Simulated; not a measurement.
## Pt: reading a single point

```yaml
crystal:
  lattice:
    - [-0.03204, 1.96905, 1.97450]
    - [1.93406, 0.00422, 1.93824]
    - [1.88894, 1.88767, 0.04934]
  atoms:
    - { symbol: Pt, position: [0.84758, 0.17892, 0.87336] }
```

The numbers come from plane-wave PAW DFT: r2SCAN, no spin polarisation, 500 eV, 8×8×8 (shifted by 0, 0.5, 0.5 steps) k points, fermi-dirac occupations (width 0.1 eV). Nothing was relaxed.

Contacts: Pt–Pt at 2.67 Å: least valence density 0.46 e/Å³ and ELF 0.29 there. Both are smooth PAW fields, read partly inside the augmentation spheres.
Stress: The pressure is 22.4 GPa (compression positive), so with the atoms held at these fractions the cell would first expand. The principal stresses 15.7, 20.3, 31.1 GPa differ, so its shape would change too.
At the Fermi level: It is a metal, with about 1.4 states/eV a cell as the mean within 0.25 eV of the Fermi level, mostly Pt d (96 %).

Origin: a cell with some sites substituted, so it need not be a known compound. Caveats: many states at the Fermi level without spin polarisation, so a magnetic state may lie lower; the k mesh is coarse if the cell is a metal; atoms or cell far from equilibrium.

The run behind this took 11 s (wall time) on 2 threads (processor not recorded). The program was a development build.
